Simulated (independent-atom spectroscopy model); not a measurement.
Calculated: specular X-ray reflectivity by Parratt recursion with Névot-Croce roughness and Henke factors; no beam divergence or background; θ is the grazing angle of incidence, not 2θ. Photon energy 17479.3 eV (λ = 0.7093 Å).

Question: A film of TiO₂ lies on SiO₂ (density 2.2 g/cm³, roughness 0.87 nm). What thickness, density and surface roughness give this curve?

(θ (°), log₁₀ R): (0.060, -0.01), (0.070, -0.01), (0.080, -0.01), (0.090, -0.01), (0.100, -0.01), (0.110, -0.02), (0.120, -0.04), (0.130, -0.71), (0.140, -0.60), (0.150, -1.53), (0.160, -1.03), (0.170, -1.66), (0.180, -1.65), (0.190, -1.50), (0.200, -2.11), (0.210, -2.10), (0.220, -1.85), (0.230, -2.25), (0.240, -2.66), (0.250, -2.22), (0.260, -2.33), (0.270, -2.95), (0.280, -2.72), (0.290, -2.52), (0.300, -2.83), (0.310, -3.32), (0.320, -2.89), (0.330, -2.85), (0.340, -3.30), (0.350, -3.49), (0.360, -3.11), (0.370, -3.19), (0.380, -3.71), (0.390, -3.65), (0.400, -3.36), (0.410, -3.51), (0.420, -4.05), (0.430, -3.83), (0.440, -3.61), (0.450, -3.83)

Answer: The curve was made with thickness 50.4 nm, density 3.65 g/cm³ and roughness 0.81 nm. In a fit the fringe spacing fixes the thickness, the fringe contrast, and the critical angle where the film's is the higher one, the density, and the decay at high angle the roughness. Three successive clear minima on this grid, from 0.35° to 0.42°, give λ/(2Δsin θ) ≈ 58 nm without a refraction correction.
